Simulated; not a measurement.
CdCl2 in space group R-3m (No. 166; Cd on 3a, Cl on 6c), the unnamed program at the r²SCAN level (PAW). The conduction-band minimum lies at Γ, with 1 equivalent valley. Second derivatives d²E/dk² of the lowest band at one valley (eV·Å²), along Cartesian directions:

```
direction  d²E/dk²
---------  -------
[100]        20.22
[010]        20.22
[001]        16.09
[110]        20.22
[101]        18.16
[011]        18.16
```

**Question.** Find the principal effective masses, the density-of-states mass and the conductivity mass.

**Answer.** Off-diagonal terms follow from H_xy = H[110] − (H_xx + H_yy)/2, and m*/mₑ = 7.620 eV·Å² over each eigenvalue: 0.38, 0.38, 0.47. One valley's DOS mass (m₁m₂m₃)^(1/3) = 0.41, conductivity mass 3/(Σ 1/mᵢ) = 0.40 mₑ.

**Question.** What effective density of states Nc follows at 300 K for parabolic valleys?

**Answer.** Nc = 2.509e19 × 1 × (0.41)^(3/2) ≈ 6.6e18 cm⁻³.

The cell is a constructed one: a structure type filled with these elements; the Crystallography Open Database files this formula in space group No. 166, but the cells were not matched. Its standing as an ambient phase is unchecked. The r²SCAN relaxation kept the symmetry of its start; whether a distortion lowers the energy is not shown. A crystal of weakly bound layers computed without a dispersion correction: the cell and the soft elastic constants depend strongly on that. Spin–orbit coupling is left out wherever it is not named.

Potentials: the later of the program's two PAW sets.

Edges and masses are those of Kohn–Sham bands, whose gap is no quasiparticle gap.
